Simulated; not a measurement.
Relaxation of a generated cell, AlFe placed in the AFLOW prototype AB_oP8_62_c_c (B29, as in SnS); 8 atoms in the cell, which starts as Pnma (No. 62), oP8; a = 8.7427 Å, b = 3.1139 Å, c = 3.3853 Å, α = β = γ = 90.00°. The numbers are results of PBEsol (plane waves to 420 eV, PAW, scalar-relativistic), not measurements. Γ-centred k-mesh 4×10×10 on the run's cell (coarser than for final values), Fermi–Dirac smearing 0.05 eV. This is the first round of the run. Spin-polarised start, with parallel moments on Fe.

The optimiser's lines from the output (shortened; P is positive under compression):

```
relax step   1: F+E_penalty+E_count = -19886.83994651 eV  Δ(F+E_penalty+E_count) = +0.000e0 eV  max|allowed force component| = 4.662e0 eV/Å  Δτ_max = 0.0000 Å  P = +37.097 GPa  Ω = 92.160 Å³  (14 SCF iters, dr2 threshold 1.00e-7 eV, accepted)
relax step   2: F+E_penalty+E_count = -19891.20826538 eV  Δ(F+E_penalty+E_count) = -4.368e0 eV  max|allowed force component| = 2.088e0 eV/Å  Δτ_max = 0.1679 Å  P = +12.624 GPa  Ω = 97.058 Å³  (10 SCF iters, dr2 threshold 8.00e-7 eV, accepted)
relax step   3: F+E_penalty+E_count = -19892.63523147 eV  Δ(F+E_penalty+E_count) = -1.427e0 eV  max|allowed force component| = 7.613e-1 eV/Å  Δτ_max = 0.1477 Å  P = +5.340 GPa  Ω = 98.461 Å³  (9 SCF iters, dr2 threshold 8.00e-7 eV, accepted)
relax step   4: F+E_penalty+E_count = -19893.09339572 eV  Δ(F+E_penalty+E_count) = -4.582e-1 eV  max|allowed force component| = 2.554e-1 eV/Å  Δτ_max = 0.0798 Å  P = +1.333 GPa  Ω = 99.415 Å³  (9 SCF iters, dr2 threshold 8.00e-7 eV, accepted)
relax step   5: F+E_penalty+E_count = -19893.47790727 eV  Δ(F+E_penalty+E_count) = -3.845e-1 eV  max|allowed force component| = 3.253e-1 eV/Å  Δτ_max = 0.0451 Å  P = -2.444 GPa  Ω = 99.053 Å³  (9 SCF iters, dr2 threshold 8.00e-7 eV, accepted)
relax step   6: F+E_penalty+E_count = -19893.78777781 eV  Δ(F+E_penalty+E_count) = -3.099e-1 eV  max|allowed force component| = 4.036e-1 eV/Å  Δτ_max = 0.0345 Å  P = -3.126 GPa  Ω = 97.111 Å³  (9 SCF iters, dr2 threshold 8.00e-7 eV, accepted)
relax step   7: F+E_penalty+E_count = -19893.90157834 eV  Δ(F+E_penalty+E_count) = -1.138e-1 eV  max|allowed force component| = 3.843e-1 eV/Å  Δτ_max = 0.1109 Å  P = +4.220 GPa  Ω = 92.821 Å³  (10 SCF iters, dr2 threshold 8.00e-7 eV, accepted)
relax step   8: F+E_penalty+E_count = -19893.93543023 eV  Δ(F+E_penalty+E_count) = -3.385e-2 eV  max|allowed force component| = 1.945e-1 eV/Å  Δτ_max = 0.0421 Å  P = +1.496 GPa  Ω = 93.928 Å³  (9 SCF iters, dr2 threshold 8.00e-7 eV, accepted)
relax step   9: F+E_penalty+E_count = -19893.95947682 eV  Δ(F+E_penalty+E_count) = -2.405e-2 eV  max|allowed force component| = 2.552e-2 eV/Å  Δτ_max = 0.0459 Å  P = -0.770 GPa  Ω = 95.446 Å³  (10 SCF iters, dr2 threshold 8.00e-7 eV, accepted)
relax step  10: F+E_penalty+E_count = -19893.96520609 eV  Δ(F+E_penalty+E_count) = -5.729e-3 eV  max|allowed force component| = 2.347e-2 eV/Å  Δτ_max = 0.0081 Å  P = -0.325 GPa  Ω = 94.951 Å³  (6 SCF iters, dr2 threshold 8.00e-7 eV, accepted)
relax step  11: F+E_penalty+E_count = -19893.96565857 eV  Δ(F+E_penalty+E_count) = -4.525e-4 eV  max|allowed force component| = 5.590e-3 eV/Å  Δτ_max = 0.0015 Å  P = +0.110 GPa  Ω = 94.801 Å³  (7 SCF iters, dr2 threshold 8.00e-7 eV, accepted)
relax step  12: F+E_penalty+E_count = -19893.96566337 eV  Δ(F+E_penalty+E_count) = -4.794e-6 eV  max|allowed force component| = 6.038e-4 eV/Å  Δτ_max = 0.0007 Å  P = +0.001 GPa  Ω = 94.841 Å³  (6 SCF iters, dr2 threshold 1.21e-7 eV, accepted)
relax step  13: F+E_penalty+E_count = -19894.46150071 eV  Δ(F+E_penalty+E_count) = -4.958e-1 eV  max|allowed force component| = 4.802e-3 eV/Å  Δτ_max = 0.0000 Å  P = +5.993 GPa  Ω = 94.841 Å³  stress off target by 1.55e1 GPa  SCF on the basis re-selected at this cell (its energy is not comparable with the rows above)  (12 SCF iters)
relax step  14: F+E_penalty+E_count = -19894.68610588 eV  Δ(F+E_penalty+E_count) = -2.246e-1 eV  max|allowed force component| = 7.430e-2 eV/Å  Δτ_max = 0.0307 Å  P = +3.752 GPa  Ω = 96.349 Å³  (10 SCF iters, dr2 threshold 8.00e-7 eV, accepted)
relax step  15: F+E_penalty+E_count = -19894.74394007 eV  Δ(F+E_penalty+E_count) = -5.783e-2 eV  max|allowed force component| = 6.159e-2 eV/Å  Δτ_max = 0.0058 Å  P = -1.399 GPa  Ω = 99.724 Å³  (10 SCF iters, dr2 threshold 8.00e-7 eV, accepted)
relax step  16: F+E_penalty+E_count = -19894.75782173 eV  Δ(F+E_penalty+E_count) = -1.388e-2 eV  max|allowed force component| = 1.728e-2 eV/Å  Δτ_max = 0.0140 Å  P = -0.237 GPa  Ω = 98.957 Å³  (8 SCF iters, dr2 threshold 8.00e-7 eV, accepted)
relax step  17: F+E_penalty+E_count = -19894.75840724 eV  Δ(F+E_penalty+E_count) = -5.855e-4 eV  max|allowed force component| = 2.697e-3 eV/Å  Δτ_max = 0.0040 Å  P = +0.100 GPa  Ω = 98.771 Å³  (8 SCF iters, dr2 threshold 6.02e-7 eV, accepted)
relax step  18: F+E_penalty+E_count = -19894.75838837 eV  Δ(F+E_penalty+E_count) = +1.887e-5 eV  max|allowed force component| = 5.148e-4 eV/Å  Δτ_max = 0.0013 Å  P = +0.005 GPa  Ω = 98.837 Å³  (6 SCF iters, dr2 threshold 3.90e-8 eV, accepted)
relax step  19: F+E_penalty+E_count = -19894.76492933 eV  Δ(F+E_penalty+E_count) = -6.541e-3 eV  max|allowed force component| = 1.055e-3 eV/Å  Δτ_max = 0.0000 Å  P = +0.101 GPa  Ω = 98.837 Å³  stress off target by 3.18e-1 GPa  SCF on the basis re-selected at this cell (its energy is not comparable with the rows above)  (10 SCF iters)
relax step  20: F+E_penalty+E_count = -19894.76501861 eV  Δ(F+E_penalty+E_count) = -8.929e-5 eV  max|allowed force component| = 4.231e-4 eV/Å  Δτ_max = 0.0003 Å  P = +0.004 GPa  Ω = 98.911 Å³  (6 SCF iters, dr2 threshold 2.53e-7 eV, accepted)
relax step  21: F+E_penalty+E_count = -19894.76501844 eV  Δ(F+E_penalty+E_count) = +1.761e-7 eV  max|allowed force component| = 1.079e-4 eV/Å  Δτ_max = 0.0001 Å  P = -0.001 GPa  Ω = 98.914 Å³  (5 SCF iters, dr2 threshold 1.74e-9 eV, accepted)
relax step  22: F+E_penalty+E_count = -19894.76505096 eV  Δ(F+E_penalty+E_count) = -3.252e-5 eV  max|allowed force component| = 1.071e-4 eV/Å  Δτ_max = 0.0000 Å  P = -0.001 GPa  Ω = 98.914 Å³  stress off target by 1.88e-3 GPa  SCF on the basis re-selected at this cell (its energy is not comparable with the rows above)  (8 SCF iters)
```

From the first to the last row the energy changes by -0.99 eV/atom and the volume by +7.3 %. The last row is marked as not comparable with the walk above it, whose basis was carried along; it does compare with step 1, since both stand on a basis selected at the nominal cutoff for their own cell.

Energy and pressure jump between steps 12 and 13 at one geometry, where the plane-wave basis was selected anew. While the cell walks, the set of plane waves is carried along, so its effective cutoff drifts with the strain; re-selecting it at 420 eV moved the energy by -0.062 eV/atom and the pressure by 6.0 GPa. Only step 1 and rows on a re-selected basis compare with each other.

Later rounds, restarted from the end of this one on a renewed k-mesh, logged 8 more steps and released under 0.01 eV/atom more. The final structure after all rounds: Cmcm (No. 63), oS8; a = 2.630 Å, b = 9.112 Å, c = 4.126 Å, α = 90.00°, β = 90.00°, γ = 90.00°. Between re-selections the logged energies stand on a plane-wave basis carried along with the cell. Spin state reached: ferromagnetic (net 0.77 μB/atom), from parallel starting moments; other spin orders were not run from this start.

The run could not lose the symmetry of its start, so the end can be a saddle point.

The relaxed structure here is a generated cell of AlFe: the first start was made by placing the elements on the sites of a structure type, and the end was not matched to a known phase here, so it may be hypothetical. Known forms of AlFe include space group No. 221.
